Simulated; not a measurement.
According to PBEsol in a plane-wave PAW code, CoPtAu in the trigonal phase (P3m1; Co on 1a, Pt on 1b, Au on 1c) relaxes to a = 2.749 Å, c = 6.613 Å. Co has 12 nearest neighbours from 2.56 Å (cuboctahedral); Au has 12 nearest neighbours from 2.67 Å (cuboctahedral). Its formation energy from the elements is 99 meV/atom, with no fitted shifts.

Electronic character: metallic (no gap). The magnetic state found is ferromagnetic. The net moment is 0.71 μB per atom.

The start of the workflow was typed in or built on a structure type; neither database checked (COD, Materials Project) lists it. Whether it is the stable phase at ambient conditions was not checked. The PBEsol relaxation kept the symmetry of its start; its stability against distortions is not shown here. Magnetic state: ferromagnetic, the only order run, not a proven ground state. Axis ratios of metals converge slowly with the k-mesh, so a and c are less sure than the volume. The references are the lowest solids computed at this level, not always the standard phases. Spin–orbit coupling is left out wherever it is not named.

Potentials: the earlier of the program's two PAW sets. The files were generated under PBE; for other functionals the program regenerates the frozen cores, and for LDA and PBEsol the local potential too.
